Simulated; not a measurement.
CeB$_{6}$, first-principles data

CeB6:
```
CeB6
1.0
    4.09040     0.00000     0.00000
    0.00000     4.09040     0.00000
    0.00000     0.00000     4.09040
Ce B
1 6
Direct
  0.50000   0.50000   0.50000
  0.00000   0.00000   0.69842
  0.00000   0.00000   0.30158
  0.69842   0.00000   0.00000
  0.30158   0.00000   0.00000
  0.00000   0.69842   0.00000
  0.00000   0.30158   0.00000
```
The run is spin-polarised; directions of the spins, atom by atom: ↓ 0 0 0 0 0 0.

Space group Pm-3m (No. 221); conventional cell a = 4.0904 Å, b = 4.0904 Å, c = 4.0904 Å, α = 90.00°, β = 90.00°, γ = 90.00°.

Method: the unnamed program at the PBEsol level (PAW). The cell and atoms are relaxed at this level. Other levels are named where they apply.

Cell and energy:

```yaml
volume_per_atom: 9.78 Å³
density: 4.97 g/cm³
Formation energy from the elements (no fitted shifts): -0.50 eV/atom
```

Electronic structure:

```yaml
electronic_character: metallic (no gap)
Density of states at the Fermi level: 0.89 states/eV per atom (mean over ±0.08 eV)
```

Magnetism:

```yaml
magnetic_order: ferromagnetic
net_moment: 0.09 μB per atom
```

The first step of the workflow began from a Materials Project structure, measured or hypothetical; the Crystallography Open Database files this formula in space group No. 221, but the cells were not matched. Its standing as an ambient phase is unchecked. The cell was relaxed with PBEsol under the symmetry of its start; its stability against distortions is not shown here. The final state is ferromagnetic, chosen from 4 collinear starts compared on coarse meshes (ties went to the first, and starts can fall back to one state), not a proven ground state. Caveat: open 4f shells can settle in a state that is not the lowest. No Hubbard U is applied. The references are the lowest solids computed at this level, not always the standard phases. Spin–orbit coupling is left out wherever it is not named.

Potentials: the later of the program's two PAW sets.
